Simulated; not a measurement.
Ge3N4:
Space group P6₃/m (No. 176); a = b = 8.0434 Å, c = 3.0802 Å, α = β = 90.00°, γ = 120.00°

| atom | site | symmetry | x | y | z |
|---|---|---|---|---|---|
| Ge | 6h | m.. | 0.2350 | 0.4063 | 0.2500 |
| N | 2c | -6.. | 0.3333 | 0.6667 | 0.2500 |
| N | 6h | m.. | 0.3306 | 0.0278 | 0.2500 |

Relaxed with r²SCAN. r²SCAN in a plane-wave PAW code gives a gap of 2.67 eV.

Task: What gap does HSE06 give on the same cell (PAW)?

Result: 3.70 eV, 1.04 eV more. The hybrid was solved on a coarser mesh and at special points; its gap is the smallest among all of these.

```
k  v1 r²SCAN  c1 r²SCAN  v1 HSE06  c1 HSE06
-  ---------  ---------  --------  --------
Γ       0.00       2.67      0.00      3.70
A      -1.24       4.91     -1.29      5.83
K      -0.08       4.12         …         …
H      -0.99       4.60         …         …
M      -0.05       3.79         …         …
L      -0.91       4.47         …         …
```

Task: Top valence (v1) and lowest conduction level (c1) in eV from each method's valence maximum (which need not be a listed point): supply the withheld HSE06 values.

Result: 
- M, v1 HSE06: -0.05
- M, c1 HSE06: 4.80
- L, v1 HSE06: -0.95
- L, c1 HSE06: 5.45
- K, v1 HSE06: -0.07
- K, c1 HSE06: 5.13
- H, v1 HSE06: -1.04
- H, c1 HSE06: 5.58

Cost on shared cores: the r²SCAN run (SCF on a 4×4×9 mesh, then bands and DOS) about 2.7 core-minutes (a rough figure), the HSE06 run (SCF on 3×3×5, then a few points) about 5 core-minutes (a rough figure); the tasks are unlike.

Space group P6_3/m. The r²SCAN relaxation kept the symmetry of its start; phonons on a q-mesh show no instability. Spin–orbit coupling is left out wherever it is not named.

Potentials: the later of the program's two PAW sets.
